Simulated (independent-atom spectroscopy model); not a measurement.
# X-ray reflectivity of AlN / SiO₂

Simulated: specular X-ray reflectivity by Parratt recursion with Névot-Croce roughness and Henke factors; no beam divergence or background; θ is the grazing angle of incidence, not 2θ. Photon energy 8047.8 eV; layers from the top.

| layer | density (g/cm³) | thickness (nm) | roughness of its top (nm) |
| --- | --- | --- | --- |
| AlN | 2.8 | 11.1 | 0.58 |
| SiO₂ | 2.2 | substrate | 0.16 |

| θ (°) | log₁₀ R |
| --- | --- |
| 0.1 | -0.01 |
| 0.15 | -0.01 |
| 0.2 | -0.02 |
| 0.25 | -0.54 |
| 0.3 | -1.00 |
| 0.35 | -1.48 |
| 0.4 | -1.98 |
| 0.45 | -2.41 |
| 0.5 | -2.59 |
| 0.55 | -2.61 |
| 0.6 | -2.67 |
| 0.65 | -2.80 |
| 0.7 | -3.01 |
| 0.75 | -3.31 |
| 0.8 | -3.62 |
| 0.85 | -3.79 |
| 0.9 | -3.76 |
| 0.95 | -3.71 |
| 1 | -3.74 |
| 1.05 | -3.85 |
| 1.1 | -4.07 |
| 1.15 | -4.37 |
| 1.2 | -4.69 |
| 1.25 | -4.76 |
| 1.3 | -4.63 |
| 1.35 | -4.54 |
| 1.4 | -4.55 |
| 1.45 | -4.67 |
| 1.5 | -4.91 |
| 1.55 | -5.29 |
| 1.6 | -5.72 |
| 1.65 | -5.65 |
| 1.7 | -5.38 |
| 1.75 | -5.25 |
| 1.8 | -5.26 |
| 1.85 | -5.40 |
| 1.9 | -5.68 |
| 1.95 | -6.20 |
| 2 | -7.05 |
| 2.05 | -6.49 |
| 2.1 | -6.06 |
| 2.15 | -5.90 |
| 2.2 | -5.91 |
| 2.25 | -6.05 |
| 2.3 | -6.36 |
| 2.35 | -6.97 |
| 2.4 | -8.30 |
| 2.45 | -7.04 |
| 2.5 | -6.62 |
| 2.55 | -6.47 |
| 2.6 | -6.48 |
| 2.65 | -6.62 |
| 2.7 | -6.89 |
| 2.75 | -7.31 |
| 2.8 | -7.54 |
| 2.85 | -7.27 |
| 2.9 | -7.04 |
| 2.95 | -6.95 |
| 3 | -6.96 |
| 3.05 | -7.08 |

The reflectivity stays below one half from 0.25° on. Away from its ends the grid shows 6 minima deeper than 0.02 in log₁₀ R, and log₁₀ R is -7.1 at 3.05°.
